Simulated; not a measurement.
The cell whose phonons are given is a generated cell of TiOs: the first start was made by placing the elements on the sites of a structure type, and the end was not matched to a known phase here, so it may be hypothetical.

Phonons of a relaxed structure of TiOs by density-functional perturbation theory (low response-accuracy setting, no LO–TO term) at Γ and zone-boundary points with q components 0 or ½ of the primitive reciprocal vectors. Calculation: PBEsol (plane waves to 420 eV, PAW, scalar-relativistic). Γ-centred k-mesh 20×20×20, Fermi–Dirac smearing 0.05 eV. The values are rounded to 5 cm⁻¹; in metals and narrow-gap cells they move by 10 % and more with mesh and smearing.

```
CELL_PARAMETERS angstrom
      1.44447     0.83397     4.08712
     -1.44447     0.83397     4.08712
      0.00000    -1.66793     4.08712
ATOMIC_POSITIONS crystal
  Ti 0.00000 0.00000 0.00000
  Os 0.50000 0.50000 0.50000
```

Space group R-3m (No. 166), AFLOW prototype AB_hR2_166_a_b (L1_1, as in CuPt).

```csv
q,wavenumbers (cm⁻¹; i marks imaginary)
Γ,"0 (×3), 140 (×2), 265"
"L (½, 0, 0)","110, 125, 145, 195, 210, 355"
"F (½, ½, 0)","50, 85, 135, 190, 205, 345"
"T (½, ½, ½)","30 (×2), 75 (×2), 145, 310"
```

Problem. What do these wavenumbers say about the structure?

Solution. No instability shows at these points (nothing beyond 15i cm⁻¹, the threshold used here). Other wavevectors were not sampled, so this does not prove stability.

No spin polarisation in the result.
